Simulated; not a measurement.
A geometry of PbO2 away from equilibrium: the start of the relaxation of a generated cell, PbO2 built in the AFLOW prototype A2B_oC12_36_2a_a (C24, as in HgBr2). Calculation: PBE (plane waves to 420 eV, PAW, scalar-relativistic). Γ-centred k-mesh 8×8×3 on the run's cell (coarser than for final values), Fermi–Dirac smearing 0.05 eV.

```xyz
6
Lattice="1.7321 -2.5431 0.0000 1.7321 2.5431 0.0000 0.0000 0.0000 9.3235" Properties=species:S:1:pos:R:3 pbc="T T T"
O      1.7321    -0.8494     4.6618
O      1.7321     0.8494     0.0000
O      1.7321    -2.2328     5.9111
O      1.7321     2.2328     1.2494
Pb     1.7321    -0.5340     8.0742
Pb     1.7321     0.5340     3.4124
```

Which atoms carry the largest force, and which way does it point?

7.60 eV/Å, on Pb5, Pb6 (atoms numbered as listed); on Pb5 its components are (0.00, -5.30, -5.44).

What is the pressure?

+26.7 GPa, compression positive.

How far above the relaxed end point is this geometry?

1.45 eV/atom; the path ends in P6₃mc (No. 186).

No spin polarisation in the result. Without a van der Waals term the distances between weakly bound units are poorly fixed.

The run could not lose the symmetry of its start, so the end can be a saddle point.

The end of the path is a generated cell of PbO2: the first start was made by placing the elements on the sites of a structure type, and the end was not matched to a known phase here, so it may be hypothetical. Known forms of PbO2 include space group No. 136.
